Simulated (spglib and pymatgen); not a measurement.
## K$_{2}$PtCl$_{4}$ in P4/mmm

```cif
data_Cl4K2Pt
_chemical_formula_sum 'K2 Pt1 Cl4'
_space_group_name_H-M_alt 'P4/mmm'
_space_group_IT_number 123
_space_group_name_Hall '-P 4 2'
_cell_length_a 7.01463
_cell_length_b 7.01463
_cell_length_c 4.14656
_cell_angle_alpha 90.000
_cell_angle_beta 90.000
_cell_angle_gamma 90.000
loop_
_atom_site_label
_atom_site_type_symbol
_atom_site_symmetry_multiplicity
_atom_site_Wyckoff_symbol
_atom_site_fract_x
_atom_site_fract_y
_atom_site_fract_z
_atom_site_occupancy
K1 K 2 e 0.00000 0.50000 0.50000 1
Pt1 Pt 1 a 0.00000 0.00000 0.00000 1
Cl1 Cl 4 j 0.23346 0.23346 0.00000 1
```

### Question
Describe the stacking of atomic layers parallel to (101) and the surface mesh of an ideal cut.

### Answer
Surface mesh 7.015 Å × 8.149 Å, angle 90.0°, area 57.16 Å². The stacking repeats (up to a lateral shift) every 3.570 Å. Layers (atoms within 0.1 Å grouped), per mesh:

```
layer  height (Å)  atoms  formal charge  gap to next (Å)
-----  ----------  -----  -------------  ---------------
1            0.00      K             +1             0.95
2            0.95    Cl2             -2             0.83
3            1.78   Pt K             +3             0.83
4            2.62    Cl2             -2             0.95
```

With formal charges K +1, Pt +2, Cl -1: every repeat unit of whole layers carries a dipole, Tasker type III (polar); the ideal cut needs charge compensation.

Structure: Materials Project mp-22934, relaxed with DFT. Analysis: spglib and pymatgen, 0.01 Å.
